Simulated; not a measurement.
This cell of Ge (diamond) is off equilibrium:

```
Ge
1.0
    0.00000     5.62196     5.62196
    2.81098     2.81098     5.62196
    2.81098     2.81098     0.00000
Ge
4
Cartesian
  0.00000  -0.05000   0.00000
  2.81098   5.67196   2.81098
  1.35549   1.40549   1.40549
  1.45549   4.21647   4.21647
```

These are LDA (plane waves to 420 eV, PAW, scalar-relativistic) values and carry that method's errors. k mesh 10×10×10 (Γ-centred), Fermi-Dirac smearing 0.05 eV. Compression counts positive. With partly filled bands, energies and forces of such displacements shift with the k mesh and the smearing. Ge was relaxed with its symmetry unable to fall. The relaxation of Ge began in C2/m and ended in this group.

Task: Predict the force on every atom, in eV/Å.

Result: 
```json
[
 {"atom": "Ge1", "Fx": "0.000", "Fy": "0.071", "Fz": "0.000"},
 {"atom": "Ge2", "Fx": "0.000", "Fy": "-0.071", "Fz": "0.000"},
 {"atom": "Ge3", "Fx": "0.071", "Fy": "0.000", "Fz": "0.000"},
 {"atom": "Ge4", "Fx": "-0.071", "Fy": "0.000", "Fz": "0.000"}
]
```

(For displaced atoms, the force is minus the slope of the energy, and its curvature is a force constant, which sets phonon frequencies.)
